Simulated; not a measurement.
Level of theory: DFT PBE, scalar-relativistic, plane waves, PAW. Cutoff 420 eV, Γ-centred meshes of about 0.25 Å⁻¹ or finer for metals and 0.3 Å⁻¹ for insulators (2π included), Gaussian smearing. Collinear spin where magnetic atoms keep a moment.

A search for ReGe2S4 relaxed 21 candidates briefly (structure types from databases with the species swapped and random cells on Wyckoff sites, of up to 7 atoms) and refined the best few, then tested the leader with random kicks and phonons.

The zero of energy is the elements' standard structures at the same level; no fitted shifts are applied.

Problem. What did the search find?

Solution. Space group Amm2 (No. 38), orthorhombic, a = 3.586 Å, b = 10.220 Å, c = 8.100 Å. Re has 6 S at 2.42–2.46 Å; around Ge lie 4 S at 2.45–2.62 Å and 2 S at 2.98 Å; S on a site of symmetry m has 1 Re at 2.43 Å, 2 Ge at 2.45 Å and 2 Ge at 2.98 Å; around S on a site of symmetry mm2 lie 2 Re at 2.46 Å and 2 Ge at 2.58 Å; around S on a second site of symmetry mm2 lie 2 Re at 2.42 Å and 2 Ge at 2.62 Å. It came from a cell built on the sites of a database cell of Ca2SnS4 (Cmmm), after a further fall when its atoms were moved at random. Its energy over the elements is −0.21 eV/atom, and it has no gap on the mesh, with ferromagnetic moments up to 0.9 μB. Its phonons show no mode under −5 cm⁻¹ on the q points computed, but dip to 33i cm⁻¹ between them, so its stability is open. With its atoms moved at random it came back.

```cif
data_structure
_symmetry_space_group_name_H-M 'Amm2'
_symmetry_Int_Tables_number 38
_cell_length_a 3.5855
_cell_length_b 10.2198
_cell_length_c 8.1000
_cell_angle_alpha 90.000
_cell_angle_beta 90.000
_cell_angle_gamma 90.000
_cell_volume 296.81
loop_
_atom_site_label
_atom_site_type_symbol
_atom_site_symmetry_multiplicity
_atom_site_Wyckoff_symbol
_atom_site_fract_x
_atom_site_fract_y
_atom_site_fract_z
_atom_site_occupancy
Re1 Re 2 a 0.00000 0.00000 0.98742 1
Ge1 Ge 4 e 0.50000 0.75674 0.27982 1
S1 S 4 d 0.00000 0.26235 0.48546 1
S2 S 2 b 0.50000 0.00000 0.19465 1
S3 S 2 b 0.50000 0.00000 0.78728 1
```

It is the lowest that this search found, not a proven ground state; larger cells weren't tried, and a mixture of other phases may lie lower. Spin–orbit coupling, which can matter for Re, is left out. The reference form of S is held partly by dispersion forces, which this level lacks. Another magnetic order may lie lower. The runs of the search kept here took about 200 CPU minutes on Intel(R) Xeon(R) 6975P-C (Granite Rapids), a shared host. Some types were kept out of the candidates beforehand, so the set may lack a known form.
